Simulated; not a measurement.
Crystals of one structure type (wurtzite) and one family of elements, relaxed and computed with r²SCAN in a plane-wave PAW code.

| crystal | V (Å³/atom) | gap (eV) |
|---|---|---|
| BN | 5.90 | 5.75 |
| GaN | 11.37 | ? |
| GaP | 20.25 | 1.74 |
| GaAs | 22.74 | 0.97 |
| InP | 25.76 | 1.10 |
| InAs | 28.49 | 0.14 |
| GaSb | 28.81 | 0.41 |

Q: Fit a straight line to E_g against V and predict the withheld value.

A: Least squares on the 6 shown rows: E_g = -0.238 × V + (6.919), with a scatter of 0.34. For GaN this gives 4.21. The run itself gave 2.35, outside the scatter: the line misses something about this case.

Not the usual ambient phase: BN, wurtzite; GaP, wurtzite; GaAs, wurtzite; InP, wurtzite; InAs, wurtzite; GaSb, wurtzite. All cells were relaxed under the symmetry of their starts (and spin orders); stability against distortions was not tested throughout. Spin–orbit coupling is left out wherever it is not named.

Potentials: the later of the program's two PAW sets.
